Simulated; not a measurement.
# Predicting HSE06 gap from PBE gap

The table holds PBE gap and HSE06 gap of 9 crystals, one entry left out.

Levels of theory: the PBE gap: PBE, on the PBE cell; the HSE06 gap: HSE06, on the PBE cell. The D3 dispersion term is added in values of the rows SiSe2, BN (P6₃/mmc, hP8), SnS2.

Model phases, started by placing the elements on a structure type or from a typed cell, with no claim that they are known: BN (P6₃/mmc, hP8); ZnSnN2 (R-3m, hR4). Runs started from generated or typed cells of the structure named: diamond; AlN; ZnS; GaN. Of the phases: diamond is metastable against graphite at zero pressure. Spin–orbit coupling is left out unless named; it moves the gap of SiSe2, SnS2, GaN by under 0.05 eV; no shift is given for ZnSnN2 (R-3m, hR4).

```tsv
crystal	PBE gap (eV)	HSE06 gap (eV)
SiSe2 (Ibam)	1.48	___
BN (P6₃/mmc, hP8)	3.86	5.11
4H-SiC	2.22	3.13
diamond	4.13	5.28
AlN (wurtzite)	4.03	5.38
SnS2 (CdI2 type)	1.22	2.08
ZnS (wurtzite)	2.08	3.30
GaN (zinc blende)	1.54	2.75
ZnSnN2 (R-3m, hR4)	0.45	1.56
```

Question: Use the 8 complete rows to fit a straight line of HSE06 gap on PBE gap, then estimate HSE06 gap for SiSe2.

Answer: Means: x̄ = 2.441, ȳ = 3.574. Sums of products about the means: Sxx = 13.84, Sxy = 14.7. Slope k = 14.7/13.84 = 1.06; intercept c = 3.574 − (1.06) × 2.441 = 0.987; r² = 0.99. For SiSe2, x = 1.48, so y = 0.987 + (1.06) × 1.48 = 2.556, or 2.56 eV.

Check against the run. The calculation gives 2.40 eV, 6 % below the estimate. The fitted rows scatter by 0.16 eV (standard error of the fit), so this miss is up to twice the scatter; the row farthest from the line is 4H-SiC. The usual reason for the trend: both levels see the same bonding; the dearer one adds an opening that grows slowly with the gap. The line is a summary of these rows, no law.

Where several phases of a formula are at hand, those over 0.1 eV/atom above the lowest were not drawn (by r²SCAN where it compared them, else by the largest value; a layered or molecular lowest phase counts only with a dispersion term); other phases could lie lower still. Crystals of Pb, Bi, Tl or Hg, those whose gap spin–orbit coupling moves by over 0.3 eV, and those of Te, I or Sb with no such test at hand were not drawn. The rows are a sample with a lean to familiar crystals, kept because the fitted rows follow a line with r² over 0.75 in the expected sense, which many samples do not; the withheld row is never an end of the range. Limits of the draw: first gap over 0.2 eV; no magnets, V to Ni, Ru, Rh, Os or Ir; no unfamiliar magnets, and cubic perovskites only if shown or known to be stable. As a rule kept out of such tables: 4f compounds, open-shell compounds run without a Hubbard term, cells found unstable in the tests at hand, cells close to a higher symmetry, and runs set to a pressure or over 12 % in volume from the crystal's fullest run.
